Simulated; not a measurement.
**Two-dimensional Nb2NO2, first-principles data**

Nb2NO2:
```
CELL_PARAMETERS angstrom
      2.97536     0.00000     0.00000
     -1.48768     2.57674     0.00000
      0.00000     0.00000    36.00000
ATOMIC_POSITIONS crystal
  O  0.00000 0.00000 0.42984
  Nb 0.66667 0.33333 0.46142
  N  0.00000 0.00000 0.50000
  Nb 0.33333 0.66667 0.53858
  O  0.00000 0.00000 0.57016
```
Free-standing layer in the xy plane with vacuum along z and no interaction between images.

Method: the unnamed program at the r²SCAN+D4 level (PAW). Lattice and atoms are relaxed at this level; other levels are named.

Structure:

```yaml
In-plane lattice: a = 2.975 Å
distance_between_the_outermost_nuclei: 5.05 Å
```

Electronic structure:

```yaml
electronic_character: metallic
work_function: 6.59 eV
Gap with spin–orbit coupling: none
```

Charges:

```yaml
bader_charges: O -1.13, Nb +1.97, N -1.70 e
```

Space group P-3m1 (M2XT2 MXene (hcp sites)-type). The layer was typed in or built on a layer type; whether it exists free-standing was not checked. Symmetry was held in the r²SCAN+D4 relaxation; its stability against distortions is not shown here. The workflow began spin-polarised and lost its moments. Scalar-relativistic: spin–orbit coupling is off unless named, which matters more the heavier the elements.

Potentials: the later of the program's two PAW sets.
